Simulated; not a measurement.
Crystals of one space group, with the same sites and like axis ratios (P6/mmm), relaxed and computed with PBE (plane waves, PAW).

```tsv
crystal	a (Å)	V (Å³/atom)	B₀ by P(V) fit (GPa)	ΔH_f (eV/atom)
TiB2	3.032	8.56	250	-1.06
ZrB2	3.171	10.28	238	-1.02
B2Ru	3.020	8.63	287	0.15
B2Ir	3.105	9.04	286	0.51
```

Constructed cells (a structure type filled with these elements, in neither database checked): B2Ru, P6/mmm (Ru on 1a, B on 2d); B2Ir, P6/mmm (Ir on 1a, B on 2d). All cells were relaxed under the symmetry of their starts (and spin orders); stability against distortions was not tested throughout. Named crystals with no word on spin ran without spin polarisation. Scalar-relativistic: spin–orbit coupling is off unless named, which matters more the heavier the elements.

Potentials: the earlier of the program's two PAW sets.

Formation energies count from the lowest solids of the elements computed at the same level, not from gases.
